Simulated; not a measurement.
SiO₂ in space group P3_121 (No. 152; O on 6c, Si on 3a) at seven volumes, the unnamed program at the PBEsol level (PAW), shape and atoms relaxed at each. One row is withheld.

| V (Å³/atom) | P (GPa) | gap on the k-mesh (eV) |
|---|---|---|
| 11.673 | 3.90 | 5.98 |
| 12.058 | 2.34 | 5.89 |
| 12.443 | 1.06 | 5.80 |
| 12.828 | 0.00 | 5.73 |
| 13.212 | ? | ? |
| 13.597 | -1.61 | 5.58 |
| 13.982 | -2.15 | 5.48 |

Q: Fit the shown pressures and predict the withheld one.

A: Third-order Birch–Murnaghan: P = (3/2)B₀(x^(7/2) − x^(5/2))[1 + (3/4)(B′ − 4)(x − 1)] with x = (V₀/V)^(2/3). Least squares on the six rows gives V₀ = 12.826 Å³/atom, B₀ = 31.91 GPa, B′ = 5.55. At V = 13.212, x = 0.9804 and P = -0.87 GPa. The run itself gave -0.85 GPa.

Q: Do the same for the gap.

A: A parabola in y = ln(V/V₀) gives E_g = 5.73 + (-2.7)y + (-1)y² eV; at y = 0.0297 that is 5.65 eV. The run gave 5.66 eV.

Symmetry was held in the PBEsol relaxation.

Potentials: the later of the program's two PAW sets.
